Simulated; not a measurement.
SnPd$_{3}$ (Cu3Au type, Pm-3m), a = 3.938 Å, b = 3.938 Å, c = 3.938 Å, α = 90.00°, β = 90.00°, γ = 90.00°.

Relaxed with LDA.

Q: Decompose the optical modes at the zone centre into irreducible representations, and say which are infrared and Raman allowed.

A: Point group m-3m: Γ_opt = 2T1u + T2u. Infrared: T1u. Raman: none.

Q: Assign frequencies (DFPT, LDA in a plane-wave PAW code).

A: T1u 116, T2u 130, T1u 214 cm⁻¹.

The workflow started from a Materials Project entry (that database holds measured and hypothetical structures alike); the Crystallography Open Database files this formula in space group No. 221, but the cells were not matched. Its standing as an ambient phase is unchecked. Symmetry was held in the LDA relaxation; of distortions, only those at the zone centre were tested. No spin polarisation was allowed. As this level gives no gap, phonon frequencies hold no LO–TO term and depend on the k-mesh and smearing (Fermi–Dirac, 0.1 eV here). Spin–orbit coupling is left out wherever it is not named.

Potentials: the later of the program's two PAW sets.
